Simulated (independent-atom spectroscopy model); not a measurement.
# X-ray reflectivity of TiSi₂ / CeO₂ / In / Ni / SrTiO₃

Calculated: specular X-ray reflectivity by Parratt recursion with Névot-Croce roughness and Henke factors; no beam divergence or background; θ is the grazing angle of incidence, not 2θ. Photon energy 8047.8 eV; layers from the top.

```
 layer  density (g/cm³)  thickness (nm)  roughness of its top (nm)
 TiSi₂             3.44            40.2                        0.9
  CeO₂             6.73            31.5                       0.38
    In             6.66            1.67                       0.56
    Ni             7.83            2.39                       0.46
SrTiO₃             5.12       substrate                       0.43
```

```
θ (°)  log₁₀ R
 0.06    -0.01
 0.07    -0.01
 0.08    -0.01
 0.09    -0.02
  0.1    -0.02
 0.11    -0.02
 0.12    -0.02
 0.13    -0.02
 0.14    -0.03
 0.15    -0.03
 0.16    -0.03
 0.17    -0.04
 0.18    -0.04
 0.19    -0.05
  0.2    -0.05
 0.21    -0.06
 0.22    -0.07
 0.23    -0.08
 0.24    -0.09
 0.25    -0.12
 0.26    -0.17
 0.27    -0.33
 0.28    -1.05
 0.29    -0.54
  0.3    -0.41
 0.31    -0.61
 0.32    -1.41
 0.33    -1.25
 0.34    -0.75
 0.35    -0.70
 0.36    -0.85
 0.37    -1.20
 0.38    -1.94
 0.39    -2.75
  0.4    -1.72
 0.41    -1.45
 0.42    -1.37
 0.43    -1.37
 0.44    -1.47
 0.45    -1.76
 0.46    -2.42
 0.47    -4.17
 0.48    -2.52
 0.49    -2.19
  0.5    -2.04
 0.51    -1.89
 0.52    -1.81
 0.53    -1.86
 0.54    -2.11
 0.55    -2.69
 0.56    -5.96
 0.57    -3.00
 0.58    -2.66
 0.59    -2.60
  0.6    -2.49
 0.61    -2.30
 0.62    -2.19
 0.63    -2.23
 0.64    -2.48
 0.65    -3.08
```

The reflectivity stays below one half from 0.27° on. Away from its ends the grid shows 5 minima deeper than 0.02 in log₁₀ R, and log₁₀ R is -3.1 at 0.65°.
